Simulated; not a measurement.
## Ti2Cd: a bulk modulus from differences

The cell was found by a structure search, and a cell as deposited in COD relaxes into it.

Method: DFT PBE, scalar-relativistic, plane waves, PAW. Cutoff 420 eV, Γ-centred 18×18×18 mesh (3-atom cell), Gaussian smearing of 0.10 eV, no spin polarisation.

Space group I4/mmm (No. 139). a = 2.865 Å, b = 2.865 Å, c = 13.511 Å, α = 90.00°, β = 90.00°, γ = 90.00°
| atom | site | symmetry | x | y | z |
| --- | --- | --- | --- | --- | --- |
| Ti | 4e | 4mm | 0.0000 | 0.0000 | 0.3225 |
| Cd | 2a | 4/mmm | 0.0000 | 0.0000 | 0.0000 |

The cell was set to several volumes, with shape and atoms relaxed at each where symmetry leaves them free. Pressure is positive in compression, and energies count from the lowest row. No row has a gap on its mesh.

```csv
row,V (Å³/atom),P (GPa),ΔE (meV/atom)
1,16.267,15.49,95.4
2,16.822,10.59,50.5
3,17.376,?,?
4,17.931,2.95,5.0
5,18.485,0.00,0.0
6,19.040,-2.49,4.4
7,19.594,-4.59,16.6
8,20.334,-6.84,43.1
```

Question: Find B = −V·ΔP/ΔV from rows 4 and 6 and from rows 1 and 2, and from the two its slope B′ and its value B0 at zero pressure.

Answer: Rows 4 and 6 give −(17.931 + 19.040)/2 × (-2.49 − (2.95))/(19.040 − 17.931) = 90.7 GPa at a mean pressure of 0.23 GPa. Rows 1 and 2 give −(16.267 + 16.822)/2 × (10.59 − (15.49))/(16.822 − 16.267) = 146.1 GPa at a mean pressure of 13.04 GPa. So B′ = (146.1 − 90.7)/(13.04 − (0.23)) = 4.32 and B0 = 90.7 − 4.32 × (0.23) = 89.7 GPa. A third-order Birch–Murnaghan fit to all the energies gives B0 = 89.8 GPa and B′ = 4.7.

Question: Estimate the pressure and energy of row 3.

Answer: From row 5, V0 = 18.485 × (1 + (0.00)/89.7) = 18.485 Å³/atom. Murnaghan's form P = (B0/B′)·[(V0/V)^B′ − 1] gives (89.7/4.32) × [(18.485/17.376)^4.32 − 1] = 6.36 GPa; the computed pressure is 6.45 GPa, so the estimate is off by -0.09 GPa. The work of compression from row 4, with the mean of the two pressures, gives ΔE = 5.0 + (6.36 + 2.95)/2 × (17.931 − 17.376)/160.2 × 1000 = 21.1 meV/atom (1 eV/Å³ = 160.2 GPa); the computed value is 21.2 meV/atom.

All volumes keep the k mesh of the relaxed cell. A later test with randomly moved atoms came back to the same energy, though modes that don't fit the test's cell weren't probed.

Timing: 11 of the runs behind this (inputs of 3 atoms; 1 unconverged or failed) lasted 78 s to 3.1 min of wall time each (median 2.2 min), on one thread of Arm Neoverse V1. Among them: PBE fixed-volume relaxation (7 runs), 2.1 to 2.3 min each; PBE cell relaxation (3 runs), 2.9 to 3.1 min each. Launch command: `dft run input.yaml --threads 1 --pin off --max-ram 2560MiB --backend cpu --events-out ev --progress --plain --runs-dir out`. Each time covers all that its run computed. The hosts were shared with other jobs. The program was a development build.
